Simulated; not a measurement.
A starting guess for BeS:

```
CELL_PARAMETERS angstrom
      2.66211     0.00000     0.00000
      0.00000     2.66211     0.00000
      0.00000     0.00000     2.66211
ATOMIC_POSITIONS crystal
  Be 0.00000 0.00000 0.00000
  S  0.50000 0.50000 0.50000
```

### Question
What pressure does PBE (plane waves, PAW) find here?

### Answer
37.8 GPa.

### Question
Cell and atoms are relaxed under the start's symmetry. What changes?

### Answer
The volume grows by 32.4 % and the energy changes by -300 meV/atom; space group Pm-3m. Structure at the end of this first relaxation, on a coarse k-mesh:
```
CELL_PARAMETERS angstrom
      2.92337     0.00000     0.00000
      0.00000     2.92337     0.00000
      0.00000     0.00000     2.92337
ATOMIC_POSITIONS crystal
  Be 0.00000 0.00000 0.00000
  S  0.50000 0.50000 0.50000
```

A made-up cell: these elements were put on the sites of a structure type; neither database checked (COD, Materials Project) lists it. COD files the formula under space group No. 216. Its standing as an ambient phase is unchecked. The cell was relaxed with PBE under the symmetry of its start; its stability against distortions is not shown here.

Potentials: the later of the program's two PAW sets.
